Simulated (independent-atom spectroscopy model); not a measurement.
# Angle-resolved photoemission from 14 nm V on GaN

Calculated: angle-resolved photoelectron peak ratio of a uniform film on a substrate, with effective attenuation lengths from TPP-2M inelastic mean free paths (nominal band gaps) corrected for elastic scattering by the single-scattering albedo, Dirac-Hartree-Slater cross sections, magic-angle geometry in the dipole approximation. Angles are from the surface normal. Film V (5.86 g/cm³) on GaN (6.15 g/cm³), photon energy 9251.7 eV, peaks V 1s (film) and Ga 2s (substrate).

Attenuation lengths: 4.98 nm for the film peak in the film, 9.61 nm for the substrate peak in the film and 9.61 nm in the substrate.

The ratio is R = R∞·[1 − exp(−d/(L_f cos θ))]/exp(−d/(L_s cos θ)), with L_f and L_s the first two lengths and R∞ = 4.250 the ratio of the bulk signals, which holds the third.

```tsv
emission angle (°)	film/substrate ratio
0	17.2
10	17.6
20	19.0
30	22.0
40	27.8
45	32.7
50	40.5
55	53.5
```
